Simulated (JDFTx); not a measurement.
An input for JDFTx (a modified build) (ScB2(0001), linear PCM (GLSSA13), water, 1 M NaCl; bohr, hartree) and the course of its log:

```
lattice \
  5.9439634875 -2.9719817437 0.0000000000 \
  0.0000000000 5.1476233743 0.0000000000 \
  0.0000000000 0.0000000000 36.8496594302
coords-type Lattice
ion B 0.3333333333 0.6666666667 0.0000000000 0
ion B 0.6666666667 0.3333333333 0.0000000000 0
ion Sc 0.0000000000 0.0000000000 -0.0878141054 0
ion Sc 0.0000000000 0.0000000000 0.0878141054 0
ion-species pseudo/b_pbe_v1.4.upf
ion-species pseudo/sc_pbe_v1.upf
elec-cutoff 20 100
elec-ex-corr gga-PBE
coulomb-interaction Slab 001
coulomb-truncation-embed 0 0 0
kpoint-folding 8 8 1
elec-smearing Fermi 0.01
elec-n-bands 24
electronic-scf nIterations 100 energyDiffThreshold 1e-08
fluid LinearPCM
pcm-variant GLSSA13
fluid-solvent H2O
fluid-cation Na+ 1
fluid-anion Cl- 1
fluid-minimize nIterations 400 knormThreshold 1e-12
wavefunction read vac.wfns
elec-initial-eigenvals vac.eigenvals
dump-name f0.$VAR
dump End State Ecomponents EigStats BandEigs Forces ElecDensity IonicPositions Fillings Kpoints Dtot FluidDebug BoundCharge FluidDensity
```

```
[one cycle in 5 is shown, and the last three; fluid-solver lines are left out]
	FillingsUpdate:  mu: -0.132188086  nElectrons: 28.000000
SCF: Cycle:  0   F: -99.456256776325773   dF: -1.582e-04   |Residual|: 1.772e-03   |deigs|: 4.601e-04
	FillingsUpdate:  mu: -0.121598312  nElectrons: 28.000000
SCF: Cycle:  5   F: -99.456416463846608   dF: -2.552e-05   |Residual|: 3.156e-04   |deigs|: 2.797e-03
	FillingsUpdate:  mu: -0.113781037  nElectrons: 28.000000
SCF: Cycle: 10   F: -99.456569174377094   dF: -2.077e-05   |Residual|: 6.424e-04   |deigs|: 4.324e-04
	FillingsUpdate:  mu: -0.107896965  nElectrons: 28.000000
SCF: Cycle: 15   F: -99.456778852528984   dF: +3.829e-06   |Residual|: 8.123e-04   |deigs|: 4.136e-04
	FillingsUpdate:  mu: -0.117367067  nElectrons: 28.000000
SCF: Cycle: 20   F: -99.456481468341650   dF: +7.932e-05   |Residual|: 6.830e-04   |deigs|: 2.434e-03
	FillingsUpdate:  mu: -0.116010664  nElectrons: 28.000000
SCF: Cycle: 25   F: -99.456509261733316   dF: +4.645e-05   |Residual|: 6.486e-04   |deigs|: 1.916e-03
	FillingsUpdate:  mu: -0.113839447  nElectrons: 28.000000
SCF: Cycle: 30   F: -99.456557645208576   dF: +6.391e-06   |Residual|: 5.623e-04   |deigs|: 3.082e-04
	FillingsUpdate:  mu: -0.121226812  nElectrons: 28.000000
SCF: Cycle: 35   F: -99.456411541998406   dF: -3.705e-05   |Residual|: 6.011e-04   |deigs|: 3.661e-03
	FillingsUpdate:  mu: -0.113617669  nElectrons: 28.000000
SCF: Cycle: 40   F: -99.456561291945718   dF: -1.458e-05   |Residual|: 5.857e-04   |deigs|: 4.791e-04
	FillingsUpdate:  mu: -0.120284879  nElectrons: 28.000000
SCF: Cycle: 45   F: -99.456430589137298   dF: +2.124e-04   |Residual|: 3.303e-04   |deigs|: 9.255e-03
	FillingsUpdate:  mu: -0.103070495  nElectrons: 28.000000
SCF: Cycle: 50   F: -99.456972568983204   dF: +1.082e-04   |Residual|: 1.304e-03   |deigs|: 2.934e-03
	FillingsUpdate:  mu: -0.089098928  nElectrons: 28.000000
SCF: Cycle: 55   F: -99.456488625409932   dF: +4.162e-04   |Residual|: 5.243e-03   |deigs|: 3.540e-03
	FillingsUpdate:  mu: -0.095150944  nElectrons: 28.000000
SCF: Cycle: 60   F: -99.457058705672097   dF: -2.149e-05   |Residual|: 3.164e-03   |deigs|: 3.480e-04
	FillingsUpdate:  mu: -0.082089921  nElectrons: 28.000000
SCF: Cycle: 65   F: -99.454777934468154   dF: +8.995e-04   |Residual|: 8.348e-03   |deigs|: 2.673e-03
	FillingsUpdate:  mu: -0.108532068  nElectrons: 28.000000
SCF: Cycle: 70   F: -99.456781395539721   dF: +1.424e-04   |Residual|: 8.585e-04   |deigs|: 4.793e-03
	FillingsUpdate:  mu: -0.113381651  nElectrons: 28.000000
SCF: Cycle: 75   F: -99.456621280445859   dF: -1.253e-04   |Residual|: 2.459e-03   |deigs|: 3.191e-03
	FillingsUpdate:  mu: -0.116523502  nElectrons: 28.000000
SCF: Cycle: 80   F: -99.456505803149369   dF: +1.537e-04   |Residual|: 1.076e-03   |deigs|: 4.704e-03
	FillingsUpdate:  mu: -0.102751346  nElectrons: 28.000000
SCF: Cycle: 85   F: -99.457077180212337   dF: -4.531e-04   |Residual|: 1.106e-03   |deigs|: 9.713e-03
	FillingsUpdate:  mu: -0.097933455  nElectrons: 28.000000
SCF: Cycle: 90   F: -99.457612968797420   dF: +2.201e-04   |Residual|: 1.298e-03   |deigs|: 6.463e-03
	FillingsUpdate:  mu: -0.110883325  nElectrons: 28.000000
SCF: Cycle: 95   F: -99.456739356260513   dF: -1.789e-04   |Residual|: 1.805e-03   |deigs|: 3.504e-03
	FillingsUpdate:  mu: -0.112663586  nElectrons: 28.000000
SCF: Cycle: 97   F: -99.456646231675592   dF: +6.285e-05   |Residual|: 1.526e-03   |deigs|: 1.396e-03
	FillingsUpdate:  mu: -0.113311125  nElectrons: 28.000000
SCF: Cycle: 98   F: -99.456618252687136   dF: +2.798e-05   |Residual|: 1.448e-03   |deigs|: 7.137e-04
	FillingsUpdate:  mu: -0.112853164  nElectrons: 28.000000
SCF: Cycle: 99   F: -99.456636751316040   dF: -1.850e-05   |Residual|: 1.549e-03   |deigs|: 4.738e-04
SCF: None of the convergence criteria satisfied after 100 iterations.
IonicMinimize: Iter:   0  F: -99.456636751316040  |grad|_K:  0.000e+00
IonicMinimize: Converged (|grad|_K<1.000000e-04).
```

This run gave no converged result. The electronic loop ended without meeting its threshold, so the last energy, levels and forces aren't results.
